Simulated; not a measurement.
ZnS (wurtzite, space group No. 186) at seven volumes, plane-wave PAW r²SCAN, shape and atoms relaxed at each. One row is withheld.

| V (Å³/atom) | P (GPa) | gap on the k-mesh (eV) |
|---|---|---|
| 17.823 | 9.05 | 3.22 |
| 18.411 | 5.54 | 3.07 |
| 18.998 | ? | ? |
| 19.586 | 0.00 | 2.78 |
| 20.174 | -2.17 | 2.64 |
| 20.761 | -4.01 | 2.51 |
| 21.349 | -5.59 | 2.38 |

Task: Fit the shown pressures and predict the withheld one.

Result: P = (3/2)B₀(x^(7/2) − x^(5/2))[1 + (3/4)(B′ − 4)(x − 1)] with x = (V₀/V)^(2/3). Least squares on the six rows gives V₀ = 19.587 Å³/atom, B₀ = 78.2 GPa, B′ = 4.33. At V = 18.998, x = 1.0206 and P = 2.55 GPa. The run itself gave 2.55 GPa.

Task: Do the same for the gap.

Result: A parabola in y = ln(V/V₀) gives E_g = 2.78 + (-4.7)y + (0)y² eV; at y = -0.0305 that is 2.92 eV. The run gave 2.92 eV.

Space group P6_3mc (wurtzite). The r²SCAN relaxation kept the symmetry of its start.

Potentials: the later of the program's two PAW sets.
